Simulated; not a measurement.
# TaTi3: what symmetry allows forces and stress to be

```yaml
crystal:
  lattice:
    - [0.00000, 3.21573, 3.41173]
    - [3.21573, 0.00000, 3.41173]
    - [3.21573, 3.21573, 0.00000]
  atoms:
    - { symbol: Ti, position: [0.24773, 0.24773, 0.25227] }
    - { symbol: Ti, position: [0.74773, 0.74773, 0.75227] }
    - { symbol: Ti, position: [0.49662, 0.49662, 0.50338] }
    - { symbol: Ta, position: [0.00791, 0.00791, 0.99209] }
```

Computed with DFT PBEsol, scalar-relativistic, plane waves, PAW.

Plane waves to 420 eV, a k mesh through Γ of 10×10×10 on the computed 4-atom cell and Gaussian smearing (0.10 eV); no spin polarisation.

This distorted cell has space group I4mm, with 8 operations.

**Question.** Without a calculation: in which directions can each atom feel a force?

**Answer.** A force must be left unchanged by every operation that keeps its atom in place, so it lies in the space that those operations leave fixed. Atoms that the group maps onto each other feel forces of one size.
```
atom site symmetry operations at the site equivalent to atom allowed force (Cartesian)
 Ti1           2mm.                       4                   1   along (0.00, 0.00, 1.00)
 Ti2           2mm.                       4                   1   along (0.00, 0.00, 1.00)
 Ti3            4mm                       8                   3   along (0.00, 0.00, 1.00)
 Ta4            4mm                       8                   4   along (0.00, 0.00, 1.00)
```

That leaves 3 independent force components of 12, tied by 1 condition that the forces sum to zero, so 2 remain. A relaxation in this cell that keeps the symmetry moves the atoms in these directions alone.

**Question.** And the stress tensor?

**Answer.** It must be invariant under the point group, which leaves 2 independent components: yz, xz, xy vanish; xx = yy.

**Question.** Do the computed values obey this?

**Answer.** Yes. Forces (eV/Å):
```
Ti1  0.000  0.000  0.169
Ti2  0.000  0.000  0.169
Ti3  0.000  0.000 -0.165
Ta4  0.000  0.000 -0.174
```

Stress (GPa, compression positive, xx yy zz yz xz xy): -6.21 -6.21 -6.90 0.00 0.00 0.00. The program imposes the same operations on density, forces and stress, so this confirms the analysis and is no independent test of the calculation.

Spin–orbit coupling is left out, which can shift energies with elements as heavy as these.

The PBEsol single point behind this (4 atoms in its input) took 28 s on one thread (processor not recorded). Launch command: `dft run input.yaml --threads 1 --pin off --max-ram 1331MiB --backend cpu --events-out ev --progress --plain --runs-dir out`. The program was a development build.
